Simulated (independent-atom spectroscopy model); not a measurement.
Model calculation of the refractive index n = 1 − δ + i β from Henke atomic scattering factors, independent atoms; the tables cover 30 eV to 30 keV.

The intended calculation: InSn₂Br₅, density 4.844 g/cm³, photon energy 1740 eV.

Question: The run returned δ = 2.279e-05 and β = 9.177e-06. What was wrong with the input?

Answer: The density was typed ten times too small, and δ and β scale with it. The sound input gives δ = 2.279e-04 and β = 9.177e-05. The typed input was:

```yaml
formula: InSn2Br5
density: 0.4844   # g/cm3
photon_energy: 1740   # eV
```
